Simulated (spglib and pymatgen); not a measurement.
A powder of CaSe is cubic.

Simulated powder pattern, Mo Kα, λ = 0.71073 Å (kinematic, ideal powder, no thermal factors, no anomalous dispersion; the 18 strongest lines at most, above 1 %, up to 2θ = 45°):

| 2θ (°) | I/Imax (%) |
|---|---|
| 11.89 | 17 |
| 13.74 | 100 |
| 19.48 | 77 |
| 22.89 | 10 |
| 23.92 | 28 |
| 27.69 | 14 |
| 30.23 | 5.0 |
| 31.03 | 37 |
| 34.08 | 27 |
| 36.22 | 3.9 |
| 39.56 | 8.2 |
| 41.45 | 3.7 |
| 42.07 | 17 |
| 44.46 | 11 |

Index the lines and give the lattice centring and cell parameters.

With 1/d² = (h² + k² + l²)/a², the values of sin²θ stand in the ratios 3 : 4 : 8 : 11 : 12 : 16 : 19 : 20 : 24 : 27 : 32 : 35 : 36 : 40. Centring F, a = b = c = 5.940 Å, α = β = γ = 90.00°. Lines: 11.89° (111), 13.74° (200), 19.48° (220), 22.89° (311), 23.92° (222), 27.69° (400), 30.23° (331), 31.03° (420), 34.08° (422), 36.22° (511)+(333), 39.56° (440), 41.45° (531), 42.07° (442)+(600), 44.46° (620). The structure behind the pattern has space group Fm-3m (No. 225); the lines alone need not fix it.

Structure: Materials Project mp-1415, relaxed with DFT. Analysis: spglib and pymatgen, 0.01 Å.
